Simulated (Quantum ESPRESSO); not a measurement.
Field gradients of ZrPbO3 from the PAW reconstruction of the field gradient on a scalar-relativistic PBE ground state (a modified build of Quantum ESPRESSO, JTH datasets). The input of pw.x:

```
&CONTROL
  calculation = 'scf'
  prefix = 'x'
  pseudo_dir = './pseudo'
  outdir = './out'
  tprnfor = .true.
/
&SYSTEM
  ibrav = 0
  nat = 5
  ntyp = 3
  ecutwfc = 45
  ecutrho = 180
  occupations = 'fixed'
  nbnd = 26
/
&ELECTRONS
  conv_thr = 1e-11
/
ATOMIC_SPECIES
Zr 91.224 Zr.GGA_PBE-JTH.UPF
Pb 207.200 Pb.GGA_PBE-JTH.UPF
O 15.999 O.GGA_PBE-JTH.UPF
CELL_PARAMETERS angstrom
    4.176360000000     0.000000000000     0.000000000000
    0.000000000000     2.980695000000     3.066985000000
    0.000000000000    -2.980695000000     3.066985000000
ATOMIC_POSITIONS crystal
Zr     0.500000000000     0.506880000000     0.506880000000
Pb     0.000000000000     0.945020000000     0.945020000000
O      0.500000000000     0.032030000000     0.563150000000
O      0.500000000000     0.563150000000     0.032030000000
O      0.000000000000     0.559910000000     0.559910000000
K_POINTS automatic
6 5 5 0 0 0
```
Geometry: a computed entry of the Materials Project; it was not checked against measured cells. It is ZrPbO3 in Amm2; whether this form has been observed was not checked. Stability against distortions was not tested. Forces on the atoms reach 0.20 eV/Å at this level. The run has no spin polarisation.

Vzz is the sum of three terms, each taken along its main axis: the smooth valence density, the ions (nucleus and frozen core) with the augmentation charges of all other spheres, and the all-electron minus smooth density in the atom's own sphere. The split hangs on the datasets.  Cores are frozen. Against all-electron runs on small test molecules, this scheme's |Vzz| missed by −2 to +6 % on O. Zr, Pb had no test against all-electron runs. Spin–orbit coupling is left out, a limit on Pb.

| site | smooth valence density | ions and other spheres | own sphere | Vzz (a.u.) |
|---|---|---|---|---|
| Zr (atom 1) | 0.009 | -0.009 | ___ | ___ |
| Pb (atom 2) | -0.014 | 0.008 | ___ | ___ |
| O1 (atoms 3, 4) | 0.339 | -0.298 | ___ | ___ |
| O2 (atom 5) | 0.309 | -0.258 | ___ | ___ |

Q: Fill in the missing entries.

A: 
- Zr (atom 1), own sphere: 0.234
- Zr (atom 1), Vzz (a.u.): 0.234
- Pb (atom 2), own sphere: -2.185
- Pb (atom 2), Vzz (a.u.): -2.191
- O1 (atoms 3, 4), own sphere: 0.152
- O1 (atoms 3, 4), Vzz (a.u.): 0.192
- O2 (atom 5), own sphere: 0.175
- O2 (atom 5), Vzz (a.u.): 0.226
